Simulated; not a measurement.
## Settings and field gradients in GaSb with arsenic replacing Sb

Cell: a supercell of GaSb (zinc blende type, F-43m) built from an entry of the Crystallography Open Database (COD) (the entry's cell lengths or inner coordinates differ somewhat from later room-temperature determinations), with all atoms left at the host's positions.

```cif
data_Ga27Sb26As
_symmetry_space_group_name_H-M 'F-43m'
_symmetry_Int_Tables_number 216
_cell_length_a 18.3540
_cell_length_b 18.3540
_cell_length_c 18.3540
_cell_angle_alpha 90.000
_cell_angle_beta 90.000
_cell_angle_gamma 90.000
loop_
_atom_site_label
_atom_site_type_symbol
_atom_site_symmetry_multiplicity
_atom_site_Wyckoff_symbol
_atom_site_fract_x
_atom_site_fract_y
_atom_site_fract_z
Ga1 Ga 16 e 0.4167 0.0833 0.4167
Ga3 Ga 24 g 0.7500 0.0833 0.7500
Ga5 Ga 48 h 0.7500 0.9167 0.5833
Ga14 Ga 4 d 0.7500 0.7500 0.7500
Ga18 Ga 16 e 0.0833 0.5833 0.9167
As As 4 a 0.5000 0.0000 0.5000
Sb29 Sb 48 h 0.6667 0.0000 0.6667
Sb32 Sb 16 e 0.8333 0.8333 0.6667
Sb36 Sb 16 e 0.1667 0.6667 0.8333
Sb42 Sb 24 f 0.0000 0.6667 0.0000
```

One atom of each set is listed; the run and its k-mesh use a cell of 54 atoms with edges of 12.98, 12.98, 12.98 Å.

Reference run. Method: Kohn–Sham DFT, PBE, plane waves and PAW, scalar-relativistic, 420 eV cutoff, Γ-centred 2×2×2 k-points, Fermi–Dirac smearing 0.01 eV.

It gives V_zz (10²¹ V/m²) Ga1 2.29 (η 0.00), Sb29 0.50 (η 0.66), among others. Each of these runs changes the input as listed (caps on SCF iterations aside):

A. scf.mixing.algorithm: not typed → msr1; scf.mixing.beta: not typed → 0.5; scf.mixing.ndim: not typed → 4; scf.n_extra_bands: not typed → 4
B. total_charge: not typed → -6

Task: Which of these changes matter for the gradients?

Result: 

```
run  Ga1 V_zz (η)  Sb29 V_zz (η)  largest change of a gradient tensor, all atoms                                                                                                  note
  A   2.29 (0.00)    0.50 (0.66)                                            0.00                                                                                             converged
  B   1.86 (0.00)   -0.43 (0.83)                                            0.43  converged; cell charge -6 on a uniform background; on Sb29 the largest value lies along another axis
```

Run B moves them most, on Ga1 (V_zz from 2.29 to 1.86); against its own size the tensor moves most on Sb29 among sites above 0.3 (by 0.12, V_zz from 0.50 to -0.43, along another axis). Run B holds a charge that the system can't hold, so its numbers aren't properties of the crystal.

On the reference run: The run isn't spin-polarised, and a state with spin may lie lower. The defect repeats with the cell of 54 atoms, so it feels its images: sites between two images don't show the values beside a lone defect, and zeros or small values of η there can come from the images' arrangement. The defect cell has no gap above 0.1 eV on its mesh, so the values can hang on the smearing and the k-mesh. Without spin–orbit coupling (the program notes it for Sb) the gradients can shift by some per cent, and by up to a factor of two as the program warns. The neighbours have not yet relaxed around the defect (largest force 0.86 eV/Å), and relaxing can change the values around it severalfold.

Time and hardware: 3 timed runs behind this (inputs of 54 atoms) took 84 s to 2 min of wall time each, on 4 threads of Arm Neoverse V2. Launch command: `dft run input.yaml --threads 4 --pin off --max-ram 10240MiB --backend cpu --events-out ev --progress --plain --runs-dir out`. The machines were shared, and the program was a development build.
